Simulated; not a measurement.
# NbSnTe4 and its competing phases

Method: DFT PBE, scalar-relativistic, plane waves, PAW. All cells share a 420 eV cutoff and Γ-centred k meshes spaced at most about 0.3 Å⁻¹ (about 0.25 or finer for metals, 2π included). No spin polarisation.

Energies over the elements count from the elements' standard structures at the same level, with no fitted energy shifts. The references include grey tin.

These are static total energies at zero pressure. Weakly bound directions are ill-defined at this level, which has no dispersion term (NbSnTe4 P4/mmm, NbTe2 C2/m). Spin–orbit coupling, which can matter for Te, is left out. The reference form of Te is held partly by dispersion forces, which this level lacks.

The competitors are the elements and 13 reference phases of this chemical system (from databases or known types, among them Nb2Te3, Nb3Sn, Nb3Te, Nb3Te4, Nb5Te4, Nb6Sn5, NbSn2, NbTe), relaxed at the same level; other known phases may be missing.

The candidate was reached from: Ti4CuAg type (P4/mmm).

```xyz
6
Lattice="3.3726 0.0000 0.0000 0.0000 3.3726 0.0000 0.0000 0.0000 15.6789" Properties=species:S:1:pos:R:3 pbc="T T T"
Nb    1.6863    1.6863    7.8395
Sn    0.0000    0.0000    0.0000
Te    1.6863    1.6863    2.3997
Te    0.0000    0.0000    9.5660
Te    0.0000    0.0000    6.1130
Te    1.6863    1.6863   13.2792
```

The lowest competing mixture at this composition:

| phase | space group | source | share of atoms | ΔE_f (eV/atom) |
| --- | --- | --- | --- | --- |
| NbTe2 | C2/m (No. 12) | COD | 0.2500 | -0.462 |
| NbTe4 | P4/mcc (No. 124) | COD | 0.4167 | -0.321 |
| SnTe | Fm-3m (No. 225) | Materials Project | 0.3333 | -0.288 |

Question: What are the hull's energy here, the candidate's formation energy and its margin?

Answer: The hull lies at -0.345 eV/atom, the weighted sum of the last column. The candidate has -0.091 eV/atom, which is 0.25 eV/atom above it. The candidate matches no cell in the subsets of the Crystallography Open Database and the Materials Project at hand. The margin is far too high for a likely synthesis.
